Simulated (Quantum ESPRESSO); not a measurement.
# Cs2LiYCl6: field gradients at the nuclei

```
CELL_PARAMETERS angstrom
      0.00000     5.31383     5.31383
      5.31383     0.00000     5.31383
      5.31383     5.31383     0.00000
ATOMIC_POSITIONS crystal
  Cs 0.75000 0.75000 0.75000
  Cs 0.25000 0.25000 0.25000
  Li 0.50000 0.50000 0.50000
  Y  0.00000 0.00000 0.00000
  Cl 0.75032 0.24968 0.24968
  Cl 0.24968 0.75032 0.75032
  Cl 0.24968 0.75032 0.24968
  Cl 0.75032 0.24968 0.75032
  Cl 0.24968 0.24968 0.75032
  Cl 0.75032 0.75032 0.24968
```
Geometry: a computed entry of the Materials Project; it was not checked against measured cells. It is Cs2LiYCl6 in Fm-3m; whether this form has been observed was not checked. Stability against distortions was not tested. The run has no spin polarisation.

Principal values are ordered |Vxx| ≤ |Vyy| ≤ |Vzz|, η = (Vxx − Vyy)/Vzz, and C_Q = eQVzz/h is given by its size. Cores are frozen. Against all-electron runs on small test molecules, this scheme's |Vzz| missed by −3 to −9 % on Cl.

Quadrupole moments taken as inputs (sizes, barn, from the tables of PySCF and pymatgen): ¹³³Cs 0.00343, ⁷Li 0.0401, ³⁵Cl 0.0817.

What do the calculations give at each independent site (field gradients by a PBE PAW density (pw.x of a modified build of Quantum ESPRESSO, JTH datasets) with the all-electron reconstruction of Petrilli and co-workers, 25 Ha, k-mesh 4×4×4 through Γ)?


| site | site symmetry | Vzz (a.u.) | η_Q | ∣C_Q∣ (MHz) |
|---|---|---|---|---|
| Cs (atoms 1, 2) | -43m | 0 | – | 0 (¹³³Cs) |
| Li (atom 3) | m-3m | 0 | – | 0 (⁷Li) |
| Y (atom 4) | m-3m | 0 | – | – |
| Cl (atoms 5, 6, 7, 8, 9, 10) | 4mm | 0.519 | 0.00 | 9.96 (³⁵Cl) |
